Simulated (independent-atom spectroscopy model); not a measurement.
Simulated without chemical shifts from Dirac-Slater cross sections, dipole angular factors and TPP-2M paths; analyser transmission is flat. The TPP-2M gap parameter is set to 0, which shortens the paths if the solid is an insulator. Listed are full shells bound by more than 14 eV, with kinetic energy above 150 eV and area above 1 % of the strongest (a doublet is listed only if both partners pass the cuts on binding and kinetic energy, and then whole if its stronger partner passes 1 %); Auger lines and the 2s levels of N, O and F are left out, and shallow levels are bands in real solids. Conditions: photon energy 1486.7 eV, 54.7° between source and analyser; density 7.074 g/cm³.

Question: Every element of the compound shows at least one peak. Which elements are present, and in what ratio?

| binding energy (eV) | relative intensity |
| --- | --- |
| 18.1 | 13.3 |
| 20.7 | 9.4 |
| 23.9 | 13.3 |
| 24.9 | 9.3 |
| 54.6 | 22.3 |
| 55.5 | 15.3 |
| 83.3 | 10.9 |
| 83.6 | 21.7 |
| 106.4 | 4.2 |
| 136.9 | 100.0 |
| 137.1 | 6.3 |
| 141.7 | 78.4 |
| 147.0 | 4.3 |
| 160.7 | 46.8 |
| 166.5 | 24.2 |
| 229.6 | 21.6 |
| 412.2 | 87.1 |
| 434.3 | 58.3 |
| 484.9 | 91.7 |
| 493.2 | 63.0 |
| 643.5 | 35.8 |
| 714.6 | 49.3 |
| 756.5 | 23.1 |
| 761.9 | 10.6 |
| 884.7 | 14.6 |
| 891.8 | 8.7 |

In this model the signal per atom, relative to the largest, is 1.00 for the peak at 136.9, 0.917 for the peak at 484.9, 0.234 for the peak at 160.7.

Answer: SnPbSe₂. Assignments: 18.1 Pb 5d5/2, 20.7 Pb 5d3/2, 23.9 Sn 4d5/2, 24.9 Sn 4d3/2, 54.6 Se 3d5/2, 55.5 Se 3d3/2, 83.3 Pb 5p3/2, 83.6 Sn 4p, 106.4 Pb 5p1/2, 136.9 Pb 4f7/2, 137.1 Sn 4s, 141.7 Pb 4f5/2, 147.0 Pb 5s, 160.7 Se 3p3/2, 166.5 Se 3p1/2, 229.6 Se 3s, 412.2 Pb 4d5/2, 434.3 Pb 4d3/2, 484.9 Sn 3d5/2, 493.2 Sn 3d3/2, 643.5 Pb 4p3/2, 714.6 Sn 3p3/2, 756.5 Sn 3p1/2, 761.9 Pb 4p1/2, 884.7 Sn 3s, 891.8 Pb 4s. Intensity over signal per atom gives Pb 100.0/1.00 ≈ 100, Sn 91.7/0.917 ≈ 100, Se 46.8/0.234 ≈ 200, in the ratio 1 : 1 : 2.
